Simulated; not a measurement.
# LiNbO$_{2}$ in the program, relaxation

input.yaml:

```yaml
crystal:
  lattice:
    - [2.76548148, 0.0, 0.0]
    - [-1.38274074, 2.39498196, 0.0]
    - [0.0, 0.0, 10.90002176]
  atoms:
    - { symbol: Nb, position: [0.6667, 0.3333, 0.25] }
    - { symbol: Nb, position: [0.3334, 0.6667, 0.75] }
    - { symbol: O, position: [0.3333, 0.6667, 0.1418] }
    - { symbol: O, position: [0.6666, 0.3333, 0.6418] }
    - { symbol: O, position: [0.3333, 0.6667, 0.3582] }
    - { symbol: O, position: [0.6667, 0.3334, 0.8582] }
    - { symbol: Li, position: [0.0, 0.0, 0.0] }
    - { symbol: Li, position: [0.0, 0.0, 0.5] }
  symmetry: { tolerance: 0.0003 }
kpoints:
  mp_grid: { grid: [11, 11, 3], shift: [0, 0, 0] }
magnetization:
  spin_polarized: false
scf:
  occupations: { method: methfessel_paxton, width: 0.0112 }
  lower_state_search: "off"
hamiltonian:
  pseudopotentials: { kind: paw }
  xc: r2scan
basis:
  ecutwfc: 500
  fft_grid_basis: typed
relax:
  max_steps: 80
  f_tol: 0.03
output:
  forces: true
  stress: true
  eigenvalues: true
  bader: true
  populations: true
  elf: true
  write_potential: true
  volumetric_format: npy
  dos:
    e_range: [-12, 8]
    de: 0.05
    projected: { site_lists: { Li: [Li], Nb: [Nb], O: [O] } }
  write_density: true
checkpoint:
  read: saved_state
```

Launch command:

```bash
dft run input.yaml --threads 2 --pin off --max-ram 3584MiB --backend cpu --events-out ev --progress --plain --runs-dir out
```

Origin of the cell: a known structure type with other elements, at an estimated volume, so it need not be a known compound.

The saved state is a converged single point of the same cell.

Steps:

```
step  ΔF (meV/atom)  max force component (eV/Å)  SCF iterations  step was
   1            0.0                       6.061               6  accepted
   2         -273.9                       0.903               7  accepted
   3         -281.6                       0.043               5  accepted
   4         -281.6                       0.043               4  accepted
   5         -281.6                       0.000               5  accepted
```

The starting structure.

Space group P6_3/mmc (No. 194); the run's cell has a = 2.765 Å, b = 2.765 Å, c = 10.900 Å, α = 90.00°, β = 90.00°, γ = 120.00°. Shortest distances: Nb–O 1.98 Å, Li–O 2.22 Å, O–O 2.36 Å, Nb–Nb 2.77 Å, Li–Li 2.77 Å, Li–Nb 3.16 Å.

The relaxed structure.

Space group P6_3/mmc (No. 194); the run's cell has a = 2.765 Å, b = 2.765 Å, c = 10.900 Å, α = 90.00°, β = 90.00°, γ = 120.00°. Shortest distances: Li–O 2.09 Å, Nb–O 2.11 Å, O–O 2.75 Å, Nb–Nb 2.77 Å, Li–Li 2.77 Å, Li–Nb 3.16 Å.

```
CELL_PARAMETERS angstrom
2.76548 0.00000 0.00000
-1.38274 2.39498 0.00000
0.00000 0.00000 10.90002
ATOMIC_POSITIONS crystal
Nb 0.66667 0.33333 0.25000
Nb 0.33333 0.66667 0.75000
O 0.33333 0.66667 0.12368
O 0.66667 0.33333 0.62368
O 0.33333 0.66667 0.37632
O 0.66667 0.33333 0.87632
Li 0.00000 0.00000 0.00000
Li 0.00000 0.00000 0.50000
```

```yaml
Free_energy_lowered_by: 281.6 meV/atom
Final_pressure: 16.83 GPa
Relaxation_steps_listed: 5
Gap_on_the_mesh: 2.06 eV
```

Caveats: the SCF threshold is looser than advised for a stress; the given cell is far from equilibrium, with atoms too close or a volume far off; the relaxation held the start's symmetry, so the end may be a saddle point.

The run took 61 s on 2 threads of Arm Neoverse V1, with other jobs on the host, peak memory 0.65 GiB, from a saved density.
